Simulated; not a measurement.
## Property card for InAg₂

InAg₂:
```
InAg2
1.0
    0.00000     3.87597     3.87597
    3.87597     0.00000     3.87597
    3.87597     3.87597     0.00000
Ag In
4 2
Direct
  0.62500   0.62500   0.62500
  0.12500   0.62500   0.62500
  0.62500   0.12500   0.62500
  0.62500   0.62500   0.12500
  0.25000   0.25000   0.25000
  0.00000   0.00000   0.00000
```

Space group Fd-3m (No. 227), cubic Laves (MgCu2 type); conventional cell a = b = c = 7.7519 Å, α = β = γ = 90.00°.

Method: the unnamed program at the PBEsol level (PAW). Structure relaxed to zero pressure with the same functional. Other levels are named where they apply.

**Cell and energy**

```json
{
  "volume_per_atom": "19.41 Å³",
  "density": "9.43 g/cm³",
  "Formation energy from the elements (no fitted shifts)": "19 meV/atom"
}
```

**Electronic structure**

```json
{
  "electronic_character": "metallic (no gap)",
  "Density of states at the Fermi level": "0.38 states/eV per atom (mean over ±0.08 eV)",
  "Gap with spin–orbit coupling": "none (metallic)"
}
```

**Mechanics**

```json
{
  "Bulk modulus (Birch–Murnaghan fit)": "83.3 GPa",
  "Pressure derivative B′": "5.5"
}
```

**Phonons**

```json
{
  "highest_zone_centre_frequency": "250 cm^-1",
  "zone_centre_stability": "unstable, softest mode 52i cm⁻¹"
}
```

The cell is a constructed one: a structure type filled with these elements; neither database checked (COD, Materials Project) lists it. Its standing as an ambient phase is unchecked. The cell was relaxed with PBEsol under the symmetry of its start. The run is not spin-polarised. As this level gives no gap, phonon frequencies hold no LO–TO term and depend on the k-mesh and smearing (Fermi–Dirac, 0.1 eV here). The references are the lowest solids computed at this level, not always the standard phases. Spin–orbit coupling is left out wherever it is not named.

Potentials: the earlier of the program's two PAW sets. The files were generated under PBE; for other functionals the program regenerates the frozen cores, and for LDA and PBEsol the local potential too.
